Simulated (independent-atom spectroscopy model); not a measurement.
**Gd₃CuGeSe₇: ion backscattering**

Material: Gd₃CuGeSe₇, density 6.675 g/cm³ (from a DFT-relaxed cell). Simulated ion backscattering from a thin film (Rutherford cross sections with L'Ecuyer screening, mean atomic weights, no energy loss or resonances); ideal resolution, and atoms about as light as the ion give no peak.

Conditions: 0.3 MeV ¹H ions, scattering angle 165°.

```
energy (keV)  assignment  relative intensity  kinematic factor  cross section (b/sr)
       281.9          Cu                 7.0            0.9396                  12.3
       284.1          Ge                 8.6            0.9469                  15.0
       285.3          Se                67.5            0.9511                  16.9
       292.5          Gd               100.0            0.9751                  58.5
```
